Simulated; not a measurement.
Hypothetical Ta (diamond), frozen-phonon scan

hypothetical Ta (diamond)

```xyz
4
Lattice="0.0000 6.1039 6.1039 3.0520 3.0520 6.1039 3.0520 3.0520 0.0000" Properties=species:S:1:pos:R:3 pbc="T T T"
Ta     4.5780     4.5780     4.5780
Ta     4.5780     7.6299     7.6299
Ta     3.0520     3.0520     3.0520
Ta     3.0520     6.1039     6.1039
```

A phonon eigenvector at X = (0.5, 0.5, 0.0) is frozen into this cell: atom i moves by Q times the vector below, so Q is the largest atomic displacement, in Å. The cell is held. It is one choice among 2 degenerate patterns. (q is in reciprocal vectors of the primitive cell; the cell shown is doubled to hold the pattern.)

```csv
atom,x,y,z
Ta3,0.000,0.000,1.000
Ta4,0.000,0.000,-1.000
```

Atoms not listed stay in place.

Level of theory: PBE (plane waves to 420 eV, PAW, scalar-relativistic). k mesh 13×13×13 (Γ-centred), Fermi-Dirac smearing 0.05 eV. E stands for the smeared free energy. Left out: 6 of 13 points, with atoms too close for the PAW data. With partly filled bands, energies and forces of such displacements shift with the k mesh and the smearing. Spin-orbit coupling is left out, though Ta is heavy. Ta is run without spin polarisation. Ta was placed on the diamond prototype; in this space group it isn't among the measured cells at hand, so it is a hypothetical phase, unless it forms under other conditions; the measured ambient cells at hand have space group No. 229. Ta was relaxed with its symmetry unable to fall, and the result is a saddle: other phonons at X, and some at L, are imaginary, so a single well along this one mode doesn't make the structure stable. ΔE is measured from the undisplaced structure.

```json
[
 {"Q (Å)": "-0.140", "ΔE (meV/cell)": "24.3", "−dE/dQ from forces (eV/Å)": "0.270"},
 {"Q (Å)": "-0.093", "ΔE (meV/cell)": "12.4", "−dE/dQ from forces (eV/Å)": "0.234"},
 {"Q (Å)": "-0.047", "ΔE (meV/cell)": "3.4", "−dE/dQ from forces (eV/Å)": "0.140"},
 {"Q (Å)": "0.000", "ΔE (meV/cell)": "0.0", "−dE/dQ from forces (eV/Å)": "0.000"},
 {"Q (Å)": "0.047", "ΔE (meV/cell)": "3.4", "−dE/dQ from forces (eV/Å)": "-0.140"},
 {"Q (Å)": "0.093", "ΔE (meV/cell)": "12.4", "−dE/dQ from forces (eV/Å)": "-0.234"},
 {"Q (Å)": "0.140", "ΔE (meV/cell)": "24.3", "−dE/dQ from forces (eV/Å)": "-0.270"}
]
```

Summary:

```
Item                                                                                                                 Result
-----------------------------------------------------------  --------------------------------------------------------------
Energy at Q = 0.140 Å                                                                                         24.3 meV/cell
Space group of the distorted cell                                                       P-4m2 (No. 115), lowered from Fd-3m
Symmetry of the curve                                                                         even: the same for both signs
Shape of the curve                                           a single well with its minimum at or next to zero displacement
Harmonic wavenumber from the curvature (finite differences)                                                         49 cm⁻¹
Wavenumber by perturbation theory (DFPT, on another k mesh)                                                         48 cm⁻¹
```

The 13 points together took around 5 core-minutes (rough).

(For displaced atoms, the force is minus the slope of the energy, and its curvature is a force constant, which sets phonon frequencies.)
